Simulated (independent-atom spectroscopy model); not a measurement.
Simulated: angle-resolved photoelectron peak ratio of a uniform film on a substrate, with effective attenuation lengths from TPP-2M inelastic mean free paths (nominal band gaps) corrected for elastic scattering by the single-scattering albedo, Dirac-Hartree-Slater cross sections, magic-angle geometry in the dipole approximation. Angles are from the surface normal. Film LiF (2.62 g/cm³) on MgO (3.58 g/cm³), photon energy 1486.7 eV, peaks F 1s (film) and Mg 1s (substrate).

Attenuation lengths: 2.94 nm for the film peak in the film, 0.949 nm for the substrate peak in the film and 0.545 nm in the substrate.

Task: The model is R = R∞·[1 − exp(−d/(L_f cos θ))]/exp(−d/(L_s cos θ)), with L_f and L_s the lengths of the film and substrate peaks in the film, and R∞ = 2.375 the ratio of the two bulk signals. How thick is the film?

```
emission angle (°)  film/substrate ratio
                 0                  4.61
                10                  4.78
                20                  5.35
                30                  6.55
                40                  9.08
                45                  11.4
                50                  15.2
                55                  22.0
```

Result: d = 1.5 nm. At normal emission 1 − exp(−d/L_f) = 0.399 and exp(−d/L_s) = 0.206, which gives R ≈ 4.61.
